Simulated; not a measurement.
## La$_{2}$NO$_{2}$ (P-1) at 2 levels of theory

One geometry, relaxed with PBE; plane waves with PAW potentials, scalar-relativistic. No spin polarisation. Gaps are the least over mesh and band path; pressure is positive in compression.

```cif
data_structure
_symmetry_space_group_name_H-M 'P-1'
_symmetry_Int_Tables_number 2
_cell_length_a 4.0000
_cell_length_b 6.8514
_cell_length_c 7.0556
_cell_angle_alpha 97.060
_cell_angle_beta 98.173
_cell_angle_gamma 93.711
_cell_volume 189.28
loop_
_atom_site_label
_atom_site_type_symbol
_atom_site_symmetry_multiplicity
_atom_site_Wyckoff_symbol
_atom_site_fract_x
_atom_site_fract_y
_atom_site_fract_z
_atom_site_occupancy
La1 La 2 i 0.68091 0.90281 0.26427 1
La2 La 2 i 0.82977 0.62789 0.72689 1
N1 N 2 i 0.98649 0.09921 0.02568 1
O1 O 2 i 0.76269 0.92157 0.60353 1
O2 O 2 i 0.70639 0.55632 0.33204 1
```

```json
{"level": "PBE", "cutoff (eV)": "420", "k mesh": "10×6×6", "gap (eV)": "0.13", "pressure (GPa)": "0.0"}
```

Problem. What comes out on the same cell with r2SCAN?

Solution.
```json
{"level": "r2SCAN", "cutoff (eV)": "500", "k mesh": "10×6×6", "gap (eV)": "0.27", "pressure (GPa)": "-1.0"}
```

Spin-orbit coupling matters for the bands of heavy elements and is left out.

The structure comes from a proposed guess; another structure or a mixture of phases may lie lower.

Wall times with 10 atoms in the input, where recorded: PBE single point, 4.2 min; r2SCAN single point, 6.5 min; PBE cell relaxation (2 runs), 2.1 to 11 min each. They ran on one thread of Intel Xeon 6975P-C (Granite Rapids). The times give a sense of scale, and aren't a controlled comparison. The hosts were shared, so the times are rough. The program was a development build.
